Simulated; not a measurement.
B2O3 in space group P3_121 (No. 152; B on 6c, O on 6c, O on 3a), DFT-PBEsol with PAW potentials, all energies at zero smearing, with the estimated change up to a 700 eV cutoff added, with one set of potentials and settings (totals compare only within such a set). Cell of 15 atoms (6 B, 9 O): -5977.060 eV.

| element | reference phase | E (eV/atom) |
|---|---|---|
| B | R-3m, 12 atoms in the cell | -152.6704 |
| O | C2/m, 4 atoms in the cell, spin-polarised | -558.3609 |

Formation energy per atom, worked out: (-5977.060 − 6×(-152.6704) − 9×(-558.3609))/15 = -2.386 eV/atom (-230 kJ per mol of atoms), at 0 K, without zero-point energy or fitted corrections.

The workflow started from a Materials Project entry (that database holds measured and hypothetical structures alike); the Crystallography Open Database files this formula in space group No. 152, but the cells were not matched. Its standing as an ambient phase is unchecked. The cell was relaxed with PBEsol under the symmetry of its start; phonons on a q-mesh show no instability. The references are the lowest solids computed at this level, not always the standard phases (solids in place of the gases).

Potentials: the earlier of the program's two PAW sets. The files were generated under PBE; for other functionals the program regenerates the frozen cores, and for LDA and PBEsol the local potential too.
